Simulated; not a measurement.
Given:

LiTi$_{3}$C$_{2}$O$_{2}$:
```cif
data_C4Li2O4Ti6
_chemical_formula_sum 'O4 Ti6 C4 Li2'
_space_group_name_H-M_alt 'P 1'
_space_group_IT_number 1
_cell_length_a 2.98265
_cell_length_b 2.98265
_cell_length_c 19.87952
_cell_angle_alpha 90.000
_cell_angle_beta 90.000
_cell_angle_gamma 120.000
loop_
_space_group_symop_operation_xyz
  'x, y, z'
loop_
_atom_site_label
_atom_site_type_symbol
_atom_site_fract_x
_atom_site_fract_y
_atom_site_fract_z
_atom_site_occupancy
O1 O 0.00000 0.00000 0.81760 1
Ti1 Ti 0.33333 0.66667 0.87666 1
C1 C 0.66667 0.33333 0.93603 1
Ti2 Ti 0.00000 0.00000 0.00000 1
C2 C 0.33333 0.66667 0.06397 1
Ti3 Ti 0.66667 0.33333 0.12334 1
O2 O 0.00000 0.00000 0.18240 1
Li1 Li 0.33333 0.66667 0.25000 1
O3 O 0.00000 0.00000 0.31760 1
Ti4 Ti 0.66667 0.33333 0.37666 1
C3 C 0.33333 0.66667 0.43603 1
Ti5 Ti 0.00000 0.00000 0.50000 1
C4 C 0.66667 0.33333 0.56397 1
Ti6 Ti 0.33333 0.66667 0.62334 1
O4 O 0.00000 0.00000 0.68240 1
Li2 Li 0.66667 0.33333 0.75000 1
```

This is the PBE+D3(BJ)-relaxed structure.

### Question
All from the unnamed program at the PBE+D3(BJ) level (PAW), unless another level is named. Predict the electronic character.

### Answer
metallic (no gap).

### Question
Next, the formation energy from the elements (no fitted shifts)?

### Answer
-1808 meV/atom.

### Question
Predict the density of states at the Fermi level.

### Answer
0.15 states/eV per atom (mean over ±0.08 eV).

Space group P6_3/mmc. The cell is a constructed one: a structure type filled with these elements; neither database checked (COD, Materials Project) lists it. Its standing as an ambient phase is unchecked. Symmetry was held in the PBE+D3(BJ) relaxation. At this level the phase is mechanically unstable. No spin polarisation was allowed. Without spin polarisation and U, an open-shell compound can come out a false metal. The references are the lowest solids computed at this level, not always the standard phases (solids in place of the gases).

Potentials: the later of the program's two PAW sets.
